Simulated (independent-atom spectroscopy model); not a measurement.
## X-ray fluorescence of Y₂Co₇B₃

Material: Y₂Co₇B₃, density 7.362 g/cm³ (from a DFT-relaxed cell). Calculated with the Sherman equation for a thick sample under monochromatic light: primary fluorescence only, ideal detector. Only a fixed set of main lines is modelled (Kα, Kβ; from Sc Lℓ, Lη, Lα, Lβ1-4,6,15, Lγ1-3; from Gd Mα and Mβ, which are rough), and Siegbahn partners within 80 eV are merged at their weighted mean. Lines under 1 keV or 0.3 % are left out.

Conditions: 12 keV photons, incidence 90°, take-off 30° from the surface.

```csv
energy (keV),assignment,relative intensity,depth (μm)
6.925,"Co Kα1,2",100.0,4.9
7.649,"Co Kβ1,3",16.1,5.8
```

The depth is the 1/e sampling depth of each line in this geometry.

No peak is listed for Y, B: its lines are not excited, lie outside the range or fall under the cut.
